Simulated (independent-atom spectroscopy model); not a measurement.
## K₄BeAs₂: neutron scattering length density

Material: K₄BeAs₂, density 2.178 g/cm³ (from a cell in the Crystallography Open Database). Computed from tabulated neutron scattering lengths and cross sections; absorption goes as the wavelength, and magnetic scattering is left out.

Input settings:

```yaml
task: "neutron"
elements: ["K", "Be", "As"]
counts: [4, 1, 2]
density: 2.178   # g/cm^3
wavelength: 2.5   # A
hydrogen: "none present"
```

Wavelength 2.5 Å.

| Item | Value |
| --- | --- |
| Scattering length density | 1.48 × 10⁻⁶ Å⁻² |
| Critical q | 0.00863 Å⁻¹ |
| Absorption coefficient | 0.101 cm⁻¹ |
| Incoherent coefficient | 0.00500 cm⁻¹ |
| N × coherent cross section (no crystal structure) | 0.105 cm⁻¹ |
| 1/e length, absorption and incoherent | 94.6 mm |
| X-ray scattering length density at Cu Kα (rₑNΣf₁, Henke) | 17.1 × 10⁻⁶ Å⁻² |
